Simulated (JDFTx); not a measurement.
System: NbRu(100) (P4/mmm bulk; lattice of mp-432, not re-optimised at this level), 1x1 cell of 5 atoms in 5 planes (Nb outermost, slab composition Nb3Ru2), area 10.46 Å² a face, 6.1 Å between the outermost planes in a cell 22.1 Å high; k mesh 8×6×1, Fermi width 0.01 Ha, no spin polarisation. Whether this polymorph is the ambient one wasn't checked. Neither spin polarisation nor a larger cell was tried.

All numbers are PBE, GBRV ultrasoft potentials, plane waves to 20/100 Ha results from JDFTx (a modified build), not measurements. Vacuum. The outer atoms relax from bulk positions, keeping the cell's symmetry; the lattice is not PBE's own optimum in this code, and that strain can shift the moves by a few hundredths of an ångström. Input:

```
lattice \
  5.7702220298 0.0000000000 0.0000000000 \
  0.0000000000 6.4723497714 0.0000000000 \
  0.0000000000 0.0000000000 41.7629473542
coords-type Lattice
ion Nb 0.0000000000 0.0000000000 -0.1381660630 1
ion Nb 0.0000000000 0.0000000000 0.0000000000 0
ion Nb 0.0000000000 0.0000000000 0.1381660630 1
ion Ru 0.5000000000 0.5000000000 -0.0690830320 0
ion Ru 0.5000000000 0.5000000000 0.0690830320 0
ion-species pseudo/nb_pbe_v1.upf
ion-species pseudo/ru_pbe_v1.2.upf
elec-cutoff 20 100
elec-ex-corr gga-PBE
coulomb-interaction Slab 001
coulomb-truncation-embed 0 0 0
kpoint-folding 8 6 1
elec-smearing Fermi 0.01
lcao-params 10
elec-n-bands 48
electronic-scf nIterations 100 energyDiffThreshold 1e-07
ionic-minimize nIterations 10 energyDiffThreshold 1e-5 knormThreshold 4e-4
dump-name vac.$VAR
dump End State Ecomponents EigStats BandEigs Forces ElecDensity IonicPositions Fillings Kpoints Dtot
```

Q: How far do the free atoms of the upper face move along the normal, and how much energy is released?

A: Nb (atom 3) -0.14 Å (positive: outward). The free energy falls by 0.107 eV per cell, 82 mJ/m².
